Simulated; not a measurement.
# NiC, first-principles data

NiC:
```xyz
2
Lattice="0.0000 2.0100 2.0100 2.0100 0.0000 2.0100 2.0100 2.0100 0.0000" Properties=species:S:1:pos:R:3 pbc="T T T"
Ni     0.0000     0.0000     0.0000
C      2.0100     2.0100     2.0100
```

Space group Fm-3m (No. 225), rock salt; conventional cell a = b = c = 4.020 Å, α = β = γ = 90.00°.

Method: plane-wave PAW PBEsol. The cell and atoms are relaxed at this level. Other levels are named where they apply.

### Cell and energy

| Item | Result |
|---|---|
| Volume per atom | 8.12 Å³ |
| Density | 7.23 g/cm³ |
| Formation energy from the elements (no fitted shifts) | 99 kJ/mol of atoms |

### Electronic structure

| Property | Value |
|---|---|
| Electronic character | metallic (no gap) |
| Density of states at the Fermi level | 0.60 states/eV per atom (mean over ±0.08 eV) |

### Magnetism

| Item | Value |
|---|---|
| Magnetic order | non-magnetic (starting moments vanished) |

### Mechanics

| Quantity | Value |
|---|---|
| Bulk modulus (Birch–Murnaghan fit) | 287 GPa |
| Pressure derivative B′ | 4.5 |
| Elastic constants (relaxed ions, GPa) | C11 = 378, C12 = 240, C44 = 52.4 |
| Mechanical stability | stable (all eigenvalues of C positive) |
| Hill bulk and shear moduli | 286 and 58.5 GPa |
| Young's modulus | 164 GPa |
| Poisson's ratio | 0.40 |
| Debye temperature from the elastic constants | 477 K |

### Phonons

| Property | Value |
|---|---|
| Highest zone-centre frequency | 101 cm⁻¹ |
| Zone-centre stability | no imaginary mode at Γ |

The start of the workflow was typed in or built on a structure type; neither database checked (COD, Materials Project) lists it. Whether it is the stable phase at ambient conditions was not checked. Symmetry was held in the PBEsol relaxation. The workflow began spin-polarised and lost its moments. Its formation energy is positive at this level, so the cell may be metastable or incomplete. As this level gives no gap, shear constants depend on the k-mesh and smearing (Fermi–Dirac, 0.1 eV here). As this level gives no gap, phonon frequencies hold no LO–TO term and depend on the k-mesh and smearing (Fermi–Dirac, 0.1 eV here). The references are the lowest solids computed at this level, not always the standard phases.

Potentials: the earlier of the program's two PAW sets. The files were generated under PBE; for other functionals the program regenerates the frozen cores, and for LDA and PBEsol the local potential too.
